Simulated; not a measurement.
MnS:
```
CELL_PARAMETERS angstrom
      1.83075     1.05698     5.94446
     -1.83075     1.05698     5.94446
      0.00000    -2.11397     5.94446
ATOMIC_POSITIONS crystal
  Mn 0.00000 0.00000 0.00000
  S  0.75000 0.75000 0.75000
  Mn 0.50000 0.50000 0.50000
  S  0.25000 0.25000 0.25000
```
Starting moments (μB, in the order of the atoms Mn S Mn S): 4.5 0.0 -4.5 0.0.

Relaxed with r²SCAN.

Question: Which orbitals make up the states near the band edges in r²SCAN (plane waves, PAW)?

Answer: Top 1 eV of the valence band: S 3p 49 %, Mn 3d 46 %. Bottom 1 eV of the conduction band: Mn 3d 83 %, Mn 4s 5 %, outside the projected shells 8 %. Projections are on Löwdin-orthogonalised atomic valence shells; empty p or d shells of many metals are not among them.

Question: Tabulate the density of states.

Answer: States/eV per cell of 4 atoms, in 0.25 eV bins, energy from the valence-band maximum.

| E (eV) | total | Mn 3d | S 3p | Mn 4s |
|---|---|---|---|---|
| -7.90 | 0.00 | 0.00 | 0.00 | 0.00 |
| -7.65 | 0.00 | 0.00 | 0.00 | 0.00 |
| -7.40 | 0.00 | 0.00 | 0.00 | 0.00 |
| -7.15 | 0.00 | 0.00 | 0.00 | 0.00 |
| -6.90 | 0.00 | 0.00 | 0.00 | 0.00 |
| -6.65 | 0.00 | 0.00 | 0.00 | 0.00 |
| -6.40 | 0.24 | 0.03 | 0.16 | 0.05 |
| -6.15 | 0.89 | 0.12 | 0.60 | 0.16 |
| -5.90 | 1.51 | 0.22 | 1.02 | 0.24 |
| -5.65 | 2.89 | 0.49 | 1.94 | 0.41 |
| -5.40 | 4.86 | 0.75 | 3.58 | 0.42 |
| -5.15 | 2.59 | 0.44 | 1.89 | 0.18 |
| -4.90 | 1.32 | 0.32 | 0.86 | 0.08 |
| -4.65 | 3.11 | 1.00 | 1.94 | 0.08 |
| -4.40 | 4.20 | 1.82 | 2.24 | 0.06 |
| -4.15 | 8.13 | 4.45 | 3.52 | 0.06 |
| -3.90 | 4.93 | 2.31 | 2.48 | 0.05 |
| -3.65 | 3.21 | 1.41 | 1.68 | 0.04 |
| -3.40 | 3.77 | 1.90 | 1.76 | 0.04 |
| -3.15 | 4.17 | 2.33 | 1.75 | 0.03 |
| -2.90 | 5.17 | 3.62 | 1.41 | 0.06 |
| -2.65 | 6.04 | 4.80 | 1.13 | 0.06 |
| -2.40 | 6.84 | 5.17 | 1.49 | 0.11 |
| -2.15 | 4.48 | 2.53 | 1.81 | 0.06 |
| -1.90 | 2.01 | 0.88 | 1.07 | 0.02 |
| -1.65 | 1.36 | 0.46 | 0.85 | 0.02 |
| -1.40 | 1.36 | 0.61 | 0.62 | 0.07 |
| -1.15 | 2.94 | 1.49 | 1.21 | 0.10 |
| -0.90 | 5.30 | 2.57 | 2.46 | 0.06 |
| -0.65 | 4.46 | 2.01 | 2.22 | 0.03 |
| -0.40 | 2.06 | 0.85 | 1.11 | 0.02 |
| -0.15 | 0.13 | 0.04 | 0.09 | 0.00 |
| 0.10 | 0.00 | 0.00 | 0.00 | 0.00 |
| 0.35 | 0.00 | 0.00 | 0.00 | 0.00 |
| 0.60 | 0.00 | 0.00 | 0.00 | 0.00 |
| 0.85 | 0.00 | 0.00 | 0.00 | 0.00 |
| 1.10 | 0.00 | 0.00 | 0.00 | 0.00 |
| 1.35 | 0.00 | 0.00 | 0.00 | 0.00 |
| 1.60 | 0.01 | 0.00 | 0.00 | 0.00 |
| 1.85 | 1.84 | 1.53 | 0.05 | 0.04 |
| 2.10 | 3.36 | 2.80 | 0.08 | 0.12 |
| 2.35 | 4.33 | 3.59 | 0.08 | 0.28 |
| 2.60 | 5.59 | 4.60 | 0.18 | 0.37 |
| 2.85 | 5.90 | 4.84 | 0.28 | 0.40 |
| 3.10 | 9.34 | 8.02 | 0.46 | 0.43 |
| 3.35 | 3.93 | 2.91 | 0.49 | 0.21 |
| 3.60 | 4.47 | 3.31 | 0.62 | 0.15 |
| 3.85 | 1.65 | 1.10 | 0.25 | 0.14 |
| 4.10 | 0.93 | 0.43 | 0.12 | 0.21 |
| 4.35 | 0.76 | 0.20 | 0.09 | 0.29 |
| 4.60 | 0.98 | 0.17 | 0.12 | 0.36 |
| 4.85 | 1.19 | 0.17 | 0.14 | 0.39 |
| 5.10 | 1.46 | 0.17 | 0.17 | 0.42 |
| 5.35 | 2.10 | 0.19 | 0.20 | 0.52 |
| 5.60 | 2.51 | 0.21 | 0.24 | 0.61 |
| 5.85 | 2.43 | 0.19 | 0.26 | 0.62 |
| 6.10 | 1.92 | 0.15 | 0.24 | 0.55 |
| 6.35 | 1.23 | 0.09 | 0.16 | 0.38 |
| 6.60 | 1.53 | 0.07 | 0.11 | 0.20 |

Space group R-3m (nearly rock salt). The cell lies within 0.08 Å of space group Fm-3m (rock salt), so the lower symmetry may be a remainder of the relaxation or due to the spin order. The cell was relaxed with r²SCAN under the symmetry of its start, as lowered by the spin order. The final state is antiferromagnetic, chosen from 3 collinear starts compared on coarse meshes (ties went to the first, and starts can fall back to one state), not a proven ground state. Other orbital occupations within this spin state were not tried. No Hubbard U is applied.

Potentials: the later of the program's two PAW sets.
